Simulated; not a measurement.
Given:

CsI (CsCl type, Pm-3m), a = b = c = 4.6663 Å, α = β = γ = 90.00°.

This is the PBE-relaxed structure.

All from PBE in a plane-wave PAW code, unless another level is named. Estimate the Bader charges.

Cs +0.81, I -0.81 e.

Symmetry was held in the PBE relaxation. Scalar-relativistic: spin–orbit coupling is off unless named, which matters more the heavier the elements.

Potentials: the later of the program's two PAW sets.
